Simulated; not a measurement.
A starting guess for TeO2:

```xyz
3
Lattice="0.0000 2.6235 2.6235 2.6235 0.0000 2.6235 2.6235 2.6235 0.0000" Properties=species:S:1:pos:R:3 pbc="T T T"
Te     0.0000     0.0000     0.0000
O      1.3118     1.3118     1.3118
O      3.9353     3.9353     3.9353
```

Question: What pressure does plane-wave PAW PBEsol find here?

Answer: 8.5 GPa.

Question: Cell and atoms are relaxed under the start's symmetry. What changes?

Answer: The volume grows by 4.4 % and the energy changes by -14 meV/atom; space group Fm-3m. Structure at the end of this first relaxation, on a coarse k-mesh:
```xyz
3
Lattice="0.0000 2.6618 2.6618 2.6618 0.0000 2.6618 2.6618 2.6618 0.0000" Properties=species:S:1:pos:R:3 pbc="T T T"
Te     0.0000     0.0000     0.0000
O      1.3309     1.3309     1.3309
O      3.9927     3.9927     3.9927
```

A made-up cell: these elements were put on the sites of a structure type; neither database checked (COD, Materials Project) lists it. COD files the formula under space group No. 19, 61, 92, 136, so this cell is another polymorph or a model. Its standing as an ambient phase is unchecked. The PBEsol relaxation kept the symmetry of its start; whether a distortion lowers the energy is not shown. Spin–orbit coupling is left out wherever it is not named.

Potentials: the later of the program's two PAW sets.
